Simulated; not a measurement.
hypothetical PbTe (zinc blende)

```
CELL_PARAMETERS angstrom
      0.00000     3.66774     3.66774
      3.66774     0.00000     3.66774
      3.66774     3.66774     0.00000
ATOMIC_POSITIONS crystal
  Te 0.75000 0.75000 0.75000
  Pb 0.00000 0.00000 0.00000
```

The volume is varied about the relaxed value V₀ at fixed cell shape. Symmetry pins the atoms to their sites.

Method: PBE (plane waves to 420 eV, PAW, scalar-relativistic). k mesh 8×8×8 (Γ-centred), Fermi-Dirac smearing 0.05 eV. The energy includes the smearing's −TS. Stress and pressure are positive under compression. PbTe was placed on the zincblende prototype; in this space group it isn't among the measured cells at hand, so it is a hypothetical phase, unless it forms under other conditions; the measured ambient cells at hand have space group No. 225. PbTe was relaxed with its symmetry unable to fall. Spin-orbit coupling is left out, though Pb and Te are heavy. The zero of ΔE is the relaxed starting cell.

| V (Å³/atom) | ΔE (meV/atom) |
|---|---|
| 44.406 | 45.2 |
| 45.228 | 30.4 |
| 46.050 | 18.9 |
| 46.873 | withheld |
| 47.695 | 4.4 |
| 48.517 | 1.1 |
| 49.340 | 0.0 |
| 50.162 | 1.0 |
| 50.984 | 4.0 |
| 51.806 | 8.6 |
| 52.629 | 15.0 |
| 53.451 | 22.7 |
| 54.273 | 31.9 |

### Question
Fit a third-order Birch-Murnaghan form (E₀, V₀, B₀, B₀′ free) to the given rows and predict ΔE at V = 46.873.

### Answer
Least squares on the 12 given rows: ΔE = E₀ + (9V₀B₀/16)·y²·[2 + (B₀′ − 4)y], y = (V₀/V)^(2/3) − 1, with V₀ = 49.340 Å³/atom, B₀ = 24.45 GPa (160.2 GPa = 1 eV/Å³; the term in eV is multiplied by 1000), B₀′ = 4.22, E₀ = 0.00 meV/atom; root-mean-square residual 0.03 meV/atom. At 46.873 the fit gives 10.3 meV/atom; the calculation gives 10.3 meV/atom, the same to the digits shown. For the pressure the fit gives 1.40 GPa against the computed 1.40 GPa.

(Under strain, the slope of the energy per volume gives the stress and its curvature an elastic modulus.)
